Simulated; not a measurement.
**Formation energy of AcSb (antiNiAs structure)**

The computed numbers are results of PBE, scalar-relativistic (no spin polarisation) in a plane-wave PAW code at 600 eV, Γ-centred 8×8×4 mesh, 0.05 eV Gaussian smearing. The datasets are the program's generated set soft_2.

This is a trial structure made by placing the elements on a prototype's sites, so it needn't be the stable form.

Symmetry: P6_3/mmc, No. 194, hexagonal system. Conventional cell: a = 4.681 Å, b = 4.681 Å, c = 8.200 Å, α = 90.00°, β = 90.00°, γ = 120.00°. Ac (site symmetry -6m2) has 6 Sb at 3.39 Å as nearest neighbours. Around Sb (site symmetry -3m) lie 6 Ac at 3.39 Å. (Neighbours are counted to 15 % beyond the shortest distance.)

The elements were computed in their standard states with the same datasets, cutoff and functional (metals past bismuth relaxed, though not below 94.5 % of their measured volumes, the rest of the way estimated from pressure and bulk modulus). Total energies depend on the potentials used, so only differences within one code and one set of settings carry meaning.

Energy of the relaxed cell (4 atoms, smearing extrapolated to zero): -45042.651 eV. Elements, in eV/atom: Ac -16034.583, Sb -6484.491.

Q: What is the formation energy?

A: [-45042.651 − (2 × -16034.583 + 2 × -6484.491)] / 4 = -1.13 eV/atom, or -109 kJ per mole of atoms.

The value is for 0 K, without zero-point energy. A negative value shows stability against the elements alone, not against other compounds or structures.

Bader charges against formal ones: Ac +1.61 (+3), Sb −1.61 (−3). The cations give up 54 % of the formal charge; Bader charges stay under formal ones because the anions' density reaches into the cations' basins, the more so the higher the formal charge and the softer the anion.

Formal charges Ac³⁺, Sb³⁻ balance and leave closed shells on every ion, yet the run finds no gap: the anions' valence bands overlap the cations' empty bands by 0.4 eV on the mesh. A better functional would shrink the overlap, but with one this large it would likely leave a semimetal or metal.

These numbers lack spin–orbit coupling.

Wall-clock times with 4 atoms in the input, where recorded: PBE fixed-volume relaxation (7 runs), 37 to 65 s each; PBE single point, 2 min. They ran on 2 threads (processor not recorded). Each time covers all that its run computed. The program was a development build.
